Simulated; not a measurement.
AlCo$_{3}$B:
```yaml
crystal:
  lattice:
    - [3.76402, 0.00000, 0.00000]
    - [0.00000, 3.76402, 0.00000]
    - [0.00000, 0.00000, 3.76402]
  atoms:
    - { symbol: Al, position: [0.00000, 0.00000, 0.00000] }
    - { symbol: Co, position: [0.00000, 0.50000, 0.50000] }
    - { symbol: Co, position: [0.50000, 0.00000, 0.50000] }
    - { symbol: Co, position: [0.50000, 0.50000, 0.00000] }
    - { symbol: B, position: [0.50000, 0.50000, 0.50000] }
```
The run is spin-polarised; directions of the spins, atom by atom: 0 ↑ ↑ ↑ 0.

Relaxed with PBE. Special points in fractions of this cell's reciprocal vectors: Γ (0.000, 0.000, 0.000); X (0.000, 0.500, 0.000); M (0.500, 0.500, 0.000); R (0.500, 0.500, 0.500).

Q: List the band energies nearest the Fermi level at these points for DFT-PBE with PAW potentials.

A: In eV from the Fermi level; about four levels below and three above (degenerate sets whole), none deeper than 8.9 eV; points with the same levels are listed once.

| k | below | above |
|---|---|---|
| Γ ↑ | -0.17 -0.17 -0.17 -0.10 | 4.50 4.93 4.93 4.93 |
| X ↑ | -1.03 -1.03 -0.72 -0.17 | 1.78 1.78 4.05 |
| M ↑ | -1.15 -1.05 -0.51 -0.26 | 0.39 0.39 3.60 |
| R ↑ | -0.60 -0.60 -0.23 -0.23 -0.23 | 2.30 2.30 2.30 |
| Γ ↓ | -0.79 -0.79 -0.74 -0.74 -0.74 | 0.36 0.36 0.36 |
| X ↓ | -0.86 -0.71 -0.71 -0.06 | 0.37 2.03 2.03 |
| M ↓ | -0.55 -0.49 -0.29 -0.10 | 0.93 0.93 3.83 |
| R ↓ | -1.35 -1.35 -1.35 -0.39 -0.39 | 0.39 0.39 0.39 |

Space group Pm-3m (anti-perovskite). The start of the workflow was typed in or built on a structure type; neither database checked (COD, Materials Project) lists it. Whether it is the stable phase at ambient conditions was not checked. The PBE relaxation kept the symmetry of its start; its stability against distortions is not shown here. Magnetic state: ferromagnetic, not a proven ground state.

Potentials: the earlier of the program's two PAW sets.
